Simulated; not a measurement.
# A Si vacancy next to a Si vacancy in diamond Si, 62 atoms, charge 0

These are results of an electronic-structure code, DFT, r2SCAN, PAW, plane waves, not measurements.

The input as it was run:

```yaml
crystal:
  lattice:
    - [10.865579, 0.000000, 0.000000]
    - [0.000000, 10.865579, 0.000000]
    - [0.000000, 0.000000, 10.865579]
  atoms:
    - { symbol: Si, position: [0.999943, 0.000142, 0.999977] }
    - { symbol: Si, position: [0.999143, 0.999256, 0.500457] }
    - { symbol: Si, position: [0.999131, 0.500613, 0.998895] }
    - { symbol: Si, position: [0.000115, 0.499579, 0.499439] }
    - { symbol: Si, position: [0.500582, 0.999311, 0.998976] }
    - { symbol: Si, position: [0.499867, 0.999398, 0.499785] }
    - { symbol: Si, position: [0.499665, 0.499731, 0.999804] }
    - { symbol: Si, position: [0.124648, 0.124949, 0.124585] }
    - { symbol: Si, position: [0.125843, 0.125701, 0.624189] }
    - { symbol: Si, position: [0.125648, 0.624163, 0.125589] }
    - { symbol: Si, position: [0.125353, 0.624941, 0.624833] }
    - { symbol: Si, position: [0.624298, 0.125666, 0.125749] }
    - { symbol: Si, position: [0.625304, 0.124573, 0.625216] }
    - { symbol: Si, position: [0.625036, 0.625098, 0.125034] }
    - { symbol: Si, position: [0.249835, 0.249949, 0.998618] }
    - { symbol: Si, position: [0.252091, 0.251617, 0.499547] }
    - { symbol: Si, position: [0.252097, 0.749280, 0.998499] }
    - { symbol: Si, position: [0.255069, 0.744688, 0.499526] }
    - { symbol: Si, position: [0.749249, 0.252449, 0.998353] }
    - { symbol: Si, position: [0.744412, 0.254847, 0.499981] }
    - { symbol: Si, position: [0.750440, 0.750544, 0.000360] }
    - { symbol: Si, position: [0.742503, 0.740958, 0.513702], spin: 0.333 }
    - { symbol: Si, position: [0.374307, 0.374318, 0.124536] }
    - { symbol: Si, position: [0.384410, 0.382682, 0.610382], spin: 0.333 }
    - { symbol: Si, position: [0.375532, 0.872836, 0.126106] }
    - { symbol: Si, position: [0.380419, 0.869445, 0.625141] }
    - { symbol: Si, position: [0.872317, 0.375772, 0.126451] }
    - { symbol: Si, position: [0.869833, 0.380410, 0.624616] }
    - { symbol: Si, position: [0.874947, 0.875072, 0.126062] }
    - { symbol: Si, position: [0.873307, 0.873003, 0.625102] }
    - { symbol: Si, position: [0.249672, 0.998802, 0.249589] }
    - { symbol: Si, position: [0.252350, 0.998372, 0.749311] }
    - { symbol: Si, position: [0.251731, 0.499688, 0.251663] }
    - { symbol: Si, position: [0.255904, 0.499709, 0.743732] }
    - { symbol: Si, position: [0.749243, 0.998226, 0.252540] }
    - { symbol: Si, position: [0.750678, 0.000006, 0.750582] }
    - { symbol: Si, position: [0.743910, 0.499925, 0.255646] }
    - { symbol: Si, position: [0.742503, 0.513462, 0.741847], spin: 0.333 }
    - { symbol: Si, position: [0.374354, 0.124070, 0.374289] }
    - { symbol: Si, position: [0.375567, 0.126454, 0.872525] }
    - { symbol: Si, position: [0.382916, 0.611870, 0.382469], spin: 0.333 }
    - { symbol: Si, position: [0.380069, 0.625003, 0.869939] }
    - { symbol: Si, position: [0.872595, 0.126429, 0.375442] }
    - { symbol: Si, position: [0.874943, 0.126172, 0.874909] }
    - { symbol: Si, position: [0.870114, 0.624889, 0.380086] }
    - { symbol: Si, position: [0.873261, 0.625676, 0.872963] }
    - { symbol: Si, position: [0.998670, 0.249975, 0.249707] }
    - { symbol: Si, position: [0.998526, 0.252271, 0.749210] }
    - { symbol: Si, position: [0.998532, 0.749275, 0.251991] }
    - { symbol: Si, position: [0.000726, 0.750520, 0.750249] }
    - { symbol: Si, position: [0.499433, 0.251571, 0.251819] }
    - { symbol: Si, position: [0.499979, 0.254753, 0.744337] }
    - { symbol: Si, position: [0.499687, 0.744863, 0.254683] }
    - { symbol: Si, position: [0.513444, 0.741376, 0.742178], spin: 0.333 }
    - { symbol: Si, position: [0.124780, 0.374110, 0.374183] }
    - { symbol: Si, position: [0.126714, 0.375692, 0.872087] }
    - { symbol: Si, position: [0.126269, 0.872699, 0.375369] }
    - { symbol: Si, position: [0.126075, 0.875068, 0.875022] }
    - { symbol: Si, position: [0.610889, 0.382443, 0.383672], spin: 0.333 }
    - { symbol: Si, position: [0.624751, 0.380598, 0.869340] }
    - { symbol: Si, position: [0.625115, 0.869035, 0.380706] }
    - { symbol: Si, position: [0.625092, 0.873012, 0.873105] }
  symmetry: { detect: false }
kpoints:
  mp_grid: { grid: [1, 1, 1], shift: [0.25, 0.25, 0.25] }
hamiltonian:
  xc: r2scan
magnetization:
  spin_polarized: true
scf:
  occupations: { method: fermi_dirac, width: 0.01 }
output:
  forces: true
  eigenvalues: true
  populations: true
  eigenstates: { kpoints: [[0.25, 0.25, 0.25]], e_range: [-6.0, 6.0], localisation: true }
  write_density: true
  write_potential: true
  elf: true
  volumetric_format: npy
```

Command:

```sh
dft run in.yaml --threads 2 --pin off --max-ram 30400MiB --runs-dir r --events-out ev --progress --plain --backend cuda --devices 0, --max-vram 18GiB
```

The program printed, less machine lines and repeats, with […] for rows cut from tables:

```
Pseudopotentials: kind: paw
Functional definition: r2SCAN
  parameter k0 = 0.174
  parameter k1 = 0.065
  parameter a1 = 4.9479
  exchange = r2scan_x(k0 = k0, k1 = k1, a1 = a1)
  correlation = r2scan_c
Crystal: 62 atoms, lattice volume = 1282.799 Å³
Basis set: ecut = 500 eV, 32531 PW (Γ), exchange–correlation on 320×320×320 points (64 copies of the dense FFT grid, shifted against one another)
Bands: 187, of which v1, the nominal top of the filled ones, is band 124 counted from 1 (123 counted from 0)
Symmetry: 1 space group operations
k-points: 1
Non-local potential: Si, projectors of the file, l = 0: 2, l = 1: 2, l = 2: 2
PAW form: soft (Blöchl's): semilocal exchange-correlation on the pseudo side does not see the compensation charge
PAW frozen core: Si, regenerated for the run's functional (the file was generated under x = pbe(κ = 0.804, μ = 0.2195149727645171), c = pbe(β = 0.06672455060314922))
PAW one-centre angular grid: Si, 302 points (default); XC on 160 Gauss nodes
Initial density: superposition of atomic densities (chi_scale 0.1, normalization cell)
Starting moments: Σ|m| = 1.998 μB on 6 of 62 sites
Initial wavefunctions: pseudopotential atomic-orbital guess
Functional: x = r2scan, c = r2scan; τ floored in thin density (d = 2e-4 eV/Å³)
SCF iter   1: F=—  HF=-39615.424780 eV  |F-HF|=—  |Δ(HF+E_count)|=         —  Δρ=2.20e-2 (↑2.18e-2 ↓2.20e-2)  dr2=2.24e1  dr2_τ=1.05e-1  dr2_m=2.42e-2  M=2.000 μB ∫|m|=2.113 μB  β_m=0.30  ethr=3.10e-3  ⟨swp⟩=6.0  Hψ=1758  notcnv=0  defer=78
preconditioner: auto → Resta (q_TF=auto, 2.075 Å⁻¹)  ε∞=4.8  [insulator: Δε(μ)=0.118 eV  Ē_g=8.330 eV  σ=0.010 eV  W_gap=0.99  n_scr=178 (ndim 8)  ℏωp=16.3 eV  f_vac=0.000  D(μ)=0.96/eV (n_scr^D=0)  ε∞_Penn≈4.8]
spin=Collinear: Resta preconditioning applied to the charge; magnetization (m = ρ↑ − ρ↓) channel mixes plain (no charge-response kernel on spin).
SCF iter   2: F=—  HF=-39615.376639 eV  |F-HF|=—  |Δ(HF+E_count)|=   4.81e-2  Δρ=1.67e-2 (↑1.65e-2 ↓1.67e-2)  dr2=1.27e1  dr2_τ=7.45e-3  dr2_m=1.58e-2  M=2.000 μB ∫|m|=2.156 μB  β_m=0.30  ethr=3.10e-3  ⟨swp⟩=1.5  Hψ=439  notcnv=0  defer=104  κ⁻¹=1.0e0(r=1)
spin-set hold released at iteration 2 (site moments show no strong build): the magnetisation degrees of freedom join the quasi-Newton model from the next iteration; the mixer history was kept
SCF iter   3: F=—  HF=-39616.171232 eV  |F-HF|=—  |Δ(HF+E_count)|=   7.95e-1  Δρ=2.49e-3 (↑2.49e-3 ↓2.26e-3)  dr2=5.12e-1  dr2_τ=8.57e-4  dr2_m=1.20e-2  M=2.000 μB ∫|m|=2.203 μB  β_m=1.20  ethr=3.10e-3  ⟨swp⟩=3.5  Hψ=488  notcnv=0  defer=104  κ⁻¹=9.0e-3(r=2)
SCF iter   4: F=—  HF=-39616.282715 eV  |F-HF|=—  |Δ(HF+E_count)|=   1.11e-1  Δρ=1.31e-3 (↑1.31e-3 ↓1.21e-3)  dr2=1.36e-1  dr2_τ=1.84e-4  dr2_m=9.86e-4  M=2.000 μB ∫|m|=2.329 μB  β_m=1.20  ethr=2.06e-4  ⟨swp⟩=2.5  Hψ=644  notcnv=0  defer=111  κ⁻¹=5.4e-3(r=3)
SCF iter   5: F=—  HF=-39616.304416 eV  |F-HF|=—  |Δ(HF+E_count)|=   2.17e-2  Δρ=7.65e-4 (↑7.65e-4 ↓7.51e-4)  dr2=3.39e-2  dr2_τ=7.18e-5  dr2_m=2.83e-4  M=2.000 μB ∫|m|=2.437 μB  β_m=1.20  ethr=5.48e-5  ⟨swp⟩=3.0  Hψ=478  notcnv=0  defer=111  κ⁻¹=4.7e-4(r=4)
SCF iter   6: F=—  HF=-39616.315457 eV  |F-HF|=—  |Δ(HF+E_count)|=   1.10e-2  Δρ=4.53e-4 (↑4.53e-4 ↓3.50e-4)  dr2=1.09e-2  dr2_τ=1.78e-5  dr2_m=1.66e-4  M=2.000 μB ∫|m|=2.422 μB  β_m=1.20  ethr=1.37e-5  ⟨swp⟩=2.5  Hψ=493  notcnv=0  defer=111  κ⁻¹=8.3e-5(r=5)
SCF iter   7: F=—  HF=-39616.317150 eV  |F-HF|=—  |Δ(HF+E_count)|=   1.69e-3  Δρ=2.55e-4 (↑2.55e-4 ↓2.20e-4)  dr2=3.71e-3  dr2_τ=5.32e-6  dr2_m=4.27e-5  M=2.000 μB ∫|m|=2.422 μB  β_m=1.20  ethr=4.40e-6  ⟨swp⟩=3.0  Hψ=478  notcnv=0  defer=111  κ⁻¹=8.1e-5(r=6)
SCF iter   8: F=—  HF=-39616.319440 eV  |F-HF|=—  |Δ(HF+E_count)|=   2.29e-3  Δρ=2.03e-4 (↑2.03e-4 ↓9.69e-5)  dr2=2.95e-3  dr2_τ=2.82e-6  dr2_m=1.18e-4  M=2.000 μB ∫|m|=2.415 μB  β_m=1.20  ethr=1.50e-6  ⟨swp⟩=3.0  Hψ=541  notcnv=0  defer=111  κ⁻¹=1.3e-5(r=7)
SCF iter   9: F=—  HF=-39616.318389 eV  |F-HF|=—  |Δ(HF+E_count)|=   1.05e-3  Δρ=1.75e-4 (↑1.75e-4 ↓9.21e-5)  dr2=2.22e-3  dr2_τ=1.86e-6  dr2_m=7.30e-5  M=2.000 μB ∫|m|=2.416 μB  β_m=1.20  ethr=1.19e-6  ⟨swp⟩=1.5  Hψ=264  notcnv=0  defer=111  κ⁻¹=1.1e-6(r=8)
SCF iter  10: F=—  HF=-39616.320733 eV  |F-HF|=—  |Δ(HF+E_count)|=   2.34e-3  Δρ=7.03e-5 (↑7.03e-5 ↓5.25e-5)  dr2=2.85e-4  dr2_τ=3.44e-7  dr2_m=1.19e-5  M=2.000 μB ∫|m|=2.416 μB  β_m=1.20  ethr=8.93e-7  ⟨swp⟩=2.5  Hψ=506  notcnv=0  defer=111  κ⁻¹=3.1e-7(r=8)
SCF iter  11: F=—  HF=-39616.321335 eV  |F-HF|=—  |Δ(HF+E_count)|=   6.03e-4  Δρ=3.72e-5 (↑3.72e-5 ↓2.54e-5)  dr2=9.15e-5  dr2_τ=8.98e-8  dr2_m=3.32e-6  M=2.000 μB ∫|m|=2.415 μB  β_m=1.20  ethr=1.15e-7  ⟨swp⟩=2.0  Hψ=471  notcnv=0  defer=111  κ⁻¹=1.2e-5(r=8)
SCF iter  12: F=—  HF=-39616.320915 eV  |F-HF|=—  |Δ(HF+E_count)|=   4.20e-4  Δρ=1.39e-5 (↑1.39e-5 ↓1.39e-5)  dr2=1.38e-5  dr2_τ=1.36e-8  dr2_m=2.29e-7  M=2.000 μB ∫|m|=2.416 μB  β_m=1.20  ethr=3.69e-8  ⟨swp⟩=2.0  Hψ=569  notcnv=0  defer=111  κ⁻¹=4.6e-5(r=8)
SCF iter  13: F=—  HF=-39616.320921 eV  |F-HF|=—  |Δ(HF+E_count)|=   6.14e-6  Δρ=6.57e-6 (↑6.57e-6 ↓5.95e-6)  dr2=2.87e-6  dr2_τ=3.33e-9  dr2_m=1.11e-7  M=2.000 μB ∫|m|=2.417 μB  β_m=1.20  ethr=5.57e-9  ⟨swp⟩=2.5  Hψ=500  notcnv=0  defer=111  κ⁻¹=7.0e-5(r=8)
SCF iter  14: F=—  HF=-39616.320922 eV  |F-HF|=—  |Δ(HF+E_count)|=   9.17e-7  Δρ=3.21e-6 (↑3.09e-6 ↓3.21e-6)  dr2=6.76e-7  dr2_τ=7.26e-10  dr2_m=1.25e-8  M=2.000 μB ∫|m|=2.416 μB  β_m=1.20  ethr=1.16e-9  ⟨swp⟩=2.5  Hψ=512  notcnv=0  defer=111  κ⁻¹=3.0e-5(r=8)
SCF iter  15: F=—  HF=-39616.320923 eV  |F-HF|=—  |Δ(HF+E_count)|=   3.19e-7  Δρ=1.78e-6 (↑1.78e-6 ↓1.78e-6)  dr2=2.10e-7  dr2_τ=2.58e-10  dr2_m=7.05e-9  M=2.000 μB ∫|m|=2.416 μB  β_m=1.20  ethr=2.73e-10  ⟨swp⟩=2.5  Hψ=512  notcnv=0  defer=111  κ⁻¹=9.9e-6(r=8)
SCF iter  16: F=—  HF=-39616.320923 eV  |F-HF|=—  |Δ(HF+E_count)|=   8.35e-9  Δρ=9.93e-7 (↑9.93e-7 ↓9.00e-7)  dr2=4.77e-8  dr2_τ=6.35e-11  dr2_m=1.72e-9  M=2.000 μB ∫|m|=2.416 μB  β_m=1.20  ethr=4.03e-11  ⟨swp⟩=20.5  Hψ=3506  notcnv=0  κ⁻¹=9.6e-6(r=8)
SCF iter  17: F=-39616.320923 eV  HF=-39616.320923 eV  |F-HF|=1.60e-10  |Δ(HF+E_count)|=   1.78e-9  Δρ=5.31e-7 (↑5.31e-7 ↓5.25e-7)  dr2=1.26e-8  dr2_τ=1.85e-11  dr2_m=2.01e-10  M=2.000 μB ∫|m|=2.416 μB  ethr=1.92e-11  ⟨swp⟩=8.0  Hψ=1851  notcnv=0
SCF 1 converged in 17 iterations: F = -39616.320923 eV  dr2 = 1.26e-8
  greatest PAW one-centre occupation: 0.692 electrons in one spin orbital (limit 2), on the Si atom at site 40 (counted from 0), in its partial waves of l = 0
this state was not tested for a lower state beside it, because the mixer in use, unlike msr1, does not test its closes by its own steps (another_mixer; see scf.mixing.algorithm and scf.lower_state_search)
NSCF: frozen V_eff on 1 k-points
SCF converged after 17 iterations
Magnetization: 2.0000 μB (125.0000 up, 123.0000 down)
Absolute magnetization: 2.4247 μB (∫|ρ↑−ρ↓|, with the PAW one-centre terms)
Spin contamination: 0.0510 ħ² per cell (⟨S²⟩ above its minimum at these occupations)
Per-site moments (μB) at R_I (Å): [(-0.0019973967301767717, 0.9681155973919574), (0.01668390421918795, 0.9748940240756808), (0.00674184526668461, 0.975013825801976), (-0.0013450375944063162, 0.9700709401275859), (0.020240351213209978, 0.9747579236338133), (-0.0008870851090918958, 0.9702516066325512), (-0.0011927471932010481, 0.9702376605290743), (-0.0019536993246002557, 0.9681155973919574), (0.012
Free energy (F): -39616.320923 eV
Harris-Foulkes:  -39616.320923 eV  (|F-HF|=1.60e-10)
Internal energy: -39616.320911 eV  (E = F + TS)
E sigma→0 (E₀):  -39616.320917 eV
Entropy (-TS):   -0.000012 eV (-0.000 meV/atom)
Fermi energy:    6.220997 eV
--- Per-component energies (eV) ---
  E_band       = 146.042956
  E_kinetic    = 2483.582383
  E_local      = -1834.742447  (includes V_loc(G=0)·N_el)
  E_nonlocal   = 1546.466870
  E_hartree    = 525.731614
  E_xc         = -3182.801202
  E_vxc        = -3070.009139  (∫ρ·V_xc dr)
  E_paw        = -32206.153402  (= ΣΔE_a)
  E_vpaw       = -151.339500  (= ΣTr[D̂ρ^β])
  E_aug_tail   = 0.000268  (compensation charges beyond the density's cutoff)
  E_vtau       = 120.622793  (kinetic-family band-sum trace: ∫τ·v_τ [+ j·A + Jᵃ·Aᵃ] dr)
  E_ewald      = -6943.666151
  E_core_change = -4.738845  (= ΣΔE_core)
  E_smearing   = -0.000012  (= −TS)
  E_closure    = -0.000000  (closes the sum)
  Σ components = -39616.320923   (vs F -39616.320923, Δ=0.00e0)
--- Forces (eV/Å), atoms counted from 1 ---
  atom   1  Si     0.00452068     0.00149541     0.00298666
  atom   2  Si    -0.00243118     0.00440298    -0.02284745
  atom   3  Si     0.00557733     0.01303873     0.00551423
  atom   4  Si     0.00047438    -0.00849355    -0.00022783
  atom   5  Si    -0.03603328    -0.00101436    -0.00188171
  atom   6  Si     0.01016563    -0.02410164     0.01122560
  atom   7  Si     0.00239061    -0.00650472    -0.00891342
  atom   8  Si     0.00155460    -0.00600684    -0.00052837
  atom   9  Si    -0.00697974     0.00315341     0.00799018
  atom  10  Si     0.00246758     0.04704490     0.00345184
  atom  11  Si     0.02301180    -0.00879755    -0.00531029
  atom  12  Si    -0.00636535     0.00206937    -0.00720553
  atom  13  Si     0.00670771    -0.00283773     0.00413534
  atom  14  Si    -0.00083980    -0.00855850     0.01671368
  atom  15  Si     0.00318342    -0.00593950     0.00191148
  atom  16  Si     0.01176160     0.01058771    -0.04823182
  atom  17  Si    -0.00882979    -0.04520253    -0.00932698
  atom  18  Si    -0.02245111     0.02891891     0.00387970
  atom  19  Si     0.05356185    -0.00451793     0.00118660
  atom  20  Si    -0.02158589    -0.00050713     0.02202838
  atom  21  Si    -0.01020160     0.00278830     0.01195916
  atom  22  Si     0.21487714    -0.03640034    -0.10280813
  atom  23  Si     0.00453143     0.01373674    -0.00719898
  atom  24  Si     0.03685491    -0.21423702     0.08563371
  atom  25  Si     0.03623306     0.00603324     0.01179785
  atom  26  Si    -0.01168265     0.00796547    -0.05105804
  atom  27  Si    -0.00130637    -0.06269089     0.00165361
  atom  28  Si    -0.00819112     0.03301295    -0.06602190
  atom  29  Si     0.01079280    -0.00498710    -0.00090079
  atom  30  Si    -0.00552399    -0.00849571     0.03207210
  atom  31  Si    -0.00442794    -0.00243254    -0.00961214
  atom  32  Si     0.00092743    -0.01156319     0.00334810
  atom  33  Si    -0.00660858    -0.01330189    -0.01243337
  atom  34  Si     0.02204883     0.11833783    -0.03100778
  atom  35  Si     0.03244368    -0.00921672    -0.00398518
  atom  36  Si    -0.01700791    -0.00195680    -0.01337643
  atom  37  Si    -0.03658828     0.12103131     0.01865776
  atom  38  Si     0.10373556    -0.02732673     0.03767632
  atom  39  Si    -0.00081915    -0.01593471     0.00335134
  atom  40  Si     0.01840733    -0.00312988     0.01350567
  atom  41  Si    -0.05306866     0.14175253    -0.12705318
  atom  42  Si    -0.02266734     0.05566799     0.02350770
  atom  43  Si     0.01016528    -0.00449887    -0.00691198
  atom  44  Si     0.00033446    -0.00650845    -0.00289688
  atom  45  Si     0.02242940     0.04981509    -0.01296946
  atom  46  Si    -0.01776254     0.05614141    -0.01578403
  atom  47  Si     0.00517862    -0.00523606     0.00352348
  atom  48  Si     0.00435299    -0.00559859     0.03254950
  atom  49  Si    -0.00569087    -0.03840703    -0.01108316
  atom  50  Si     0.01488370     0.00261006    -0.00471452
  atom  51  Si    -0.05655644     0.01677733     0.01639820
  atom  52  Si    -0.02447348    -0.00743069    -0.00885927
  atom  53  Si    -0.03729166     0.02528783    -0.02462546
  atom  54  Si    -0.13448849     0.00001761     0.18677415
  atom  55  Si     0.00007637     0.01980264     0.01125522
  atom  56  Si     0.00097782    -0.05478637     0.00397387
  atom  57  Si     0.01736183    -0.00080532     0.02219409
  atom  58  Si     0.00306725     0.00121562     0.01012700
  atom  59  Si     0.04526192    -0.16831444     0.01282689
  atom  60  Si    -0.10249957     0.04137910    -0.01513171
  atom  61  Si    -0.09087837     0.00022854     0.00690981
  atom  62  Si     0.02291689     0.00143711     0.00217431
  max |Σ_I F_I| component: 1.53e-5 eV/Å
--- Band table (eV) ---
  k-point 0 ↑: bands = ["-6.4022", "-5.8706", "-5.8700", "-5.7755", "-5.3379", "-5.3373", "-5.1890", "-4.7868", "-4.7655", "-4.7652", "-4.6784", "-4.3427", "-4.3424", "-4.3203", "-4.3182", "-4.3071", "-4.2452", "-4.1108", "-4.1094", "-3.6982", "-3.5717", "-3.5713", "-3.1939", "-3.1924", "-3.1921", "-3.0348", "-3.0165", "-3.0152", "-3.0040", "-2.9849", "-2.9838", "-1.7691", "-1.3897", "-1.3862", "- …
  k-point 0 ↓: bands = ["-6.3810", "-5.8459", "-5.8445", "-5.7576", "-5.3131", "-5.3118", "-5.1554", "-4.7566", "-4.7427", "-4.7405", "-4.6484", "-4.3258", "-4.3244", "-4.2854", "-4.2774", "-4.2737", "-4.2296", "-4.0694", "-4.0676", "-3.6690", "-3.5396", "-3.5392", "-3.1766", "-3.1696", "-3.1690", "-2.9882", "-2.9823", "-2.9765", "-2.9346", "-2.9257", "-2.8836", "-1.6541", "-1.3779", "-1.3734", "- …
--- Löwdin populations: 62 sites ---
  site symbol       q [e]    m [muB]
     0     Si      3.9553    -0.0027
     1     Si      3.9506     0.0309
     2     Si      3.9455     0.0107
     3     Si      3.9613    -0.0029
     4     Si      3.9525     0.0380
     5     Si      3.9611    -0.0014
     6     Si      3.9613    -0.0025
     7     Si      3.9554    -0.0026
     8     Si      3.9488     0.0232
     9     Si      3.9535     0.0414
    10     Si      3.9612    -0.0016
    11     Si      3.9468     0.0151
    12     Si      3.9614    -0.0032
    13     Si      3.9612    -0.0020
    14     Si      3.9577    -0.0036
    15     Si      3.9600    -0.0019
    16     Si      3.9535     0.0171
    17     Si      3.9487     0.0077
    18     Si      3.9514    -0.0021
    19     Si      3.9543     0.0206
    20     Si      3.9588     0.0005
    21     Si      4.0104     0.3081
    22     Si      3.9590     0.0013
    23     Si      3.9983     0.2323
    24     Si      3.9537     0.0184
    25     Si      3.9476     0.0038
    26     Si      3.9517    -0.0004
    27     Si      3.9534     0.0163
    28     Si      3.9577    -0.0034
    29     Si      3.9592    -0.0037
    30     Si      3.9576    -0.0033
    31     Si      3.9531     0.0128
    32     Si      3.9579    -0.0068
    33     Si      3.9481     0.0030
    34     Si      3.9526     0.0077
    35     Si      3.9593     0.0023
    36     Si      3.9498     0.0066
    37     Si      3.9740     0.1021
    38     Si      3.9585    -0.0007
    39     Si      3.9527     0.0097
    40     Si      4.0293     0.4237
    41     Si      3.9521     0.0179
    42     Si      3.9520     0.0040
    43     Si      3.9578    -0.0035
    44     Si      3.9536     0.0217
    45     Si      3.9609     0.0012
    46     Si      3.9577    -0.0037
    47     Si      3.9515    -0.0004
    48     Si      3.9531     0.0139
    49     Si      3.9585    -0.0002
    50     Si      3.9606     0.0000
    51     Si      3.9544     0.0233
    52     Si      3.9504     0.0133
    53     Si      4.0231     0.3813
    54     Si      3.9592     0.0019
    55     Si      3.9522     0.0035
    56     Si      3.9536     0.0167
    57     Si      3.9576    -0.0032
    58     Si      3.9830     0.1507
    59     Si      3.9517     0.0107
    60     Si      3.9473     0.0016
    61     Si      3.9585    -0.0056
  spilling = 0.010108 (of n_electrons = 248.000000)
```

Total energies depend on the potentials used, so only differences within one code and one set of settings carry meaning.

The atoms are those of an earlier PBEsol relaxation. One k point and one spin start were run, so the state needn't be the lowest, and an added charge can sit in a band of the host.

Time: 30 s of wall time on one NVIDIA H100 with 2 processor threads, on a host shared with other runs; peak host memory 2.8 GiB.
